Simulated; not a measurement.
Relaxed-ion elastic tensor of NiO (nearly rock salt, R-3m) in GPa (Voigt order), DFT-PBE with PAW potentials; density 6.73 g/cm³, 9.21 Å³ per atom.

```tsv
	1	2	3	4	5	6
1	291	141	153	23.4	0.0	0.0
2	141	291	153	-23.4	0.0	0.0
3	153	153	265	0.0	0.0	0.0
4	23.4	-23.4	0.0	90.7	0.0	0.0
5	0.0	0.0	0.0	0.0	90.7	23.4
6	0.0	0.0	0.0	0.0	23.4	74.9
```

Task: Is the crystal mechanically stable?

Result: Yes: the smallest eigenvalue of C is 58.1 GPa.

Task: Work out the Voigt, Reuss and Hill averages.

Result: K_V = 194, K_R = 193, K_H = 193; G_V = 77.8, G_R = 71.2, G_H = 74.5 GPa.

Task: Give Young's modulus, Poisson's ratio, Pugh's ratio and the universal anisotropy index.

Result: E = 9KG/(3K + G) = 198 GPa; ν = 0.33; K/G = 2.60 (ductile by the Pugh limit of 1.75); A_U = 5G_V/G_R + K_V/K_R − 6 = 0.47.

Task: Estimate the sound speeds and the Debye temperature.

Result: v_l = √((K + 4G/3)/ρ) = 6590 m/s, v_t = √(G/ρ) = 3330 m/s, mean 3730 m/s; Θ = (h/k)(3n/4πV)^(1/3) v_m = 530 K.

The cell lies within 0.08 Å of space group Fm-3m (rock salt), so the lower symmetry may be a remainder of the relaxation or due to the spin order. Symmetry was held in the PBE relaxation, as lowered by the spin order; of distortions, only those at the zone centre were tested. The final state is antiferromagnetic, chosen from 3 collinear starts compared on coarse meshes (ties went to the first, and starts can fall back to one state), not a proven ground state. Textbook magnetic order: antiferromagnetic. No Hubbard U is applied.

Potentials: the later of the program's two PAW sets.
